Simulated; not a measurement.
# Calculated with an electronic-structure code: Ba2NaReF6, settings compared

The command:

```bash
dft run input.yaml --threads 1 --pin off --max-ram 2560MiB --backend cpu --events-out ev --progress --plain --runs-dir out
```

The input file (plane waves):

```yaml
crystal:
  lattice:
    - [0.0, 4.34292, 4.34292]
    - [4.34292, 0.0, 4.34292]
    - [4.34292, 4.34292, 0.0]
  atoms:
    - { symbol: Na, position: [0.5, 0.5, 0.5] }
    - { symbol: Ba, position: [0.25, 0.25, 0.25] }
    - { symbol: Ba, position: [0.75, 0.75, 0.75] }
    - { symbol: Re, position: [0.0, 0.0, 0.0] }
    - { symbol: F, position: [0.776, 0.224, 0.224] }
    - { symbol: F, position: [0.224, 0.776, 0.224] }
    - { symbol: F, position: [0.224, 0.776, 0.776] }
    - { symbol: F, position: [0.776, 0.224, 0.776] }
    - { symbol: F, position: [0.224, 0.224, 0.776] }
    - { symbol: F, position: [0.776, 0.776, 0.224] }
  symmetry: { tolerance: 0.0003 }
kpoints:
  mp_grid: { grid: [4, 4, 4], shift: [0, 0, 0] }
magnetization:
  spin_polarized: false
scf:
  occupations: { method: tetrahedron }
hamiltonian:
  pseudopotentials: { kind: paw }
  xc: r2scan
basis:
  ecutwfc: 500
output:
  forces: true
  stress: true
  eigenvalues: true
```

Origin of the cell: a known structure type with other elements, at an estimated volume, so it need not be a known compound.

Output of this run (shortened):

```
SCF iter   1: F=—  HF=-29162.622172 eV  Δρ=3.33e-2  dr2=4.74e0  dr2_τ=9.69e-1  defer=4
SCF iter   2: F=—  HF=-29162.466388 eV  Δρ=1.96e-2  dr2=1.31e0  dr2_τ=5.16e-1  defer=40
SCF iter   3: F=—  HF=-29162.427035 eV  Δρ=1.12e-2  dr2=6.22e-1  dr2_τ=3.39e-2  defer=38
SCF iter   4: F=—  HF=-29162.431122 eV  Δρ=7.38e-3  dr2=1.91e-1  dr2_τ=2.53e-2  defer=35
SCF iter   5: F=—  HF=-29162.413060 eV  Δρ=3.39e-3  dr2=3.39e-2  dr2_τ=5.56e-4  defer=32
[… 2 lines left out …]
SCF iter   8: F=—  HF=-29162.403672 eV  Δρ=2.40e-4  dr2=3.02e-4  dr2_τ=4.43e-6  defer=32
SCF iter   9: F=—  HF=-29162.404933 eV  Δρ=2.74e-4  dr2=3.23e-4  dr2_τ=2.19e-5  defer=32
SCF iter  10: F=—  HF=-29162.404038 eV  Δρ=8.19e-5  dr2=3.20e-5  dr2_τ=3.83e-6  defer=32
SCF iter  11: F=—  HF=-29162.404000 eV  Δρ=3.07e-5  dr2=3.94e-6  dr2_τ=1.56e-8  defer=32
SCF iter  12: F=-29162.404076 eV  HF=-29162.404076 eV  Δρ=3.38e-6  dr2=3.79e-8  dr2_τ=1.21e-8
SCF 1 converged in 12 iterations: F = -29162.404076 eV  dr2 = 3.79e-8
SCF converged after 12 iterations
Stability not checked: this state was not tested for a lower state beside it, because cold or Methfessel-Paxton smearing, or corrected tetrahedra, fill the levels in a way that the test cannot read (fill_not_monotonic; […]
Free energy (F): -29162.404076 eV
Harris-Foulkes:  -29162.404076 eV  (|F-HF|=2.54e-8)
Internal energy: -29162.390917 eV  (E = F + TS)
E sigma→0 (E₀):  -29162.404076 eV
Entropy (-TS):   -0.013159 eV (-1.316 meV/atom)
Fermi energy:    11.745387 eV
--- Per-component energies (eV) ---
  E_band       = -693.342506
  E_kinetic    = 2266.808650
  E_local      = -7542.367468  (includes V_loc(G=0)·N_el)
  E_nonlocal   = 721.380792
  E_hartree    = 2923.664523
  E_xc         = -1216.006032
  E_vxc        = -1390.680273  (∫ρ·V_xc dr)
  E_paw        = -20680.821670  (= ΣΔE_a)
  E_vpaw       = -683.451490  (= ΣTr[D̂ρ^β])
  E_aug_tail   = 0.006281  (compensation charges beyond the density's cutoff)
  E_vtau       = 87.616328  (kinetic-family band-sum trace: ∫τ·v_τ [+ j·A + Jᵃ·Aᵃ] dr)
  E_ewald      = -5634.511339
  E_core_change = -0.544655  (= ΣΔE_core)
  E_smearing   = -0.013159  (= −TS)
  Σ components = -29162.404076   (vs F -29162.404076, Δ=0.00e0)
--- Forces (eV/Å), atoms counted from 1 ---
[… 5 lines left out …]
  atom   6  F     -0.000000     4.138833     0.000000
  atom   7  F     -4.138833    -0.000000    -0.000000
  atom   8  F      0.000000    -4.138833     0.000000
  atom   9  F      0.000000     0.000000     4.138833
  atom  10  F     -0.000000     0.000000    -4.138833
  max |Σ_I F_I| component: 2.66e-15 eV/Å
--- Stress (GPa, compression-positive) ---
        8.884124      -0.000000       0.000000
       -0.000000       8.884124      -0.000000
        0.000000      -0.000000       8.884124
  P = ⅓ Tr σ = 8.8841 GPa (88.841 kbar)
```

The same input was run again with these changes:

1. `scf.eigensolver.kind` default → davidson; `basis.precision` default → f64; `scf.occupations.method` tetrahedron → tetrahedron_uncorrected
2. `hamiltonian.hubbard` default → { sites: [{ species: Re, l: d, u_eff: 4.0 }], double_counting: fll }; `kpoints.mp_grid.shift` [0, 0, 0] → [0.5, 0.5, 0.5]
3. `crystal.symmetry` { tolerance: 0.0003 } → { detect: false }; `total_charge` default → -1
4. `basis.ecutrho_ratio` default → 2; `scf.max_iter` default → 75

| run | end | SCF iterations | P (GPa) | max force component (eV/Å) | moment (μB) | ΔE(σ→0) (meV/atom) |
| --- | --- | --- | --- | --- | --- | --- |
| base | converged | 12 | 8.88 | 4.139 | – | 0 |
| 1 | converged | 12 | 8.91 | 4.140 | – | 5.66 |
| 2 | converged | 12 | 10.59 | 5.627 | – | – |
| 3 | converged | 12 | – | 4.329 | – | – |
| 4 | converged | 12 | 8.93 | 4.139 | – | 0.63 |

Energies are compared only where functional, datasets, charge and starting cell are the same.

Caveats of the base run: forces and stress under tetrahedra may miss the slope of the energy; no moments, though an odd count or open d shells may carry them; no spin-orbit coupling, though heavy elements are present; the k mesh is coarse if the cell is a metal.

Run 2: the k mesh keeps only part of the crystal's symmetry.
Run 3: charged cell with a uniform background, whose pressure depends on convention.
Run 4: the cutoff lies below the datasets' advice.

Time of the base run: 7.1 s of wall time on 1 CPU thread(s) of a shared host, from the program's own first density.
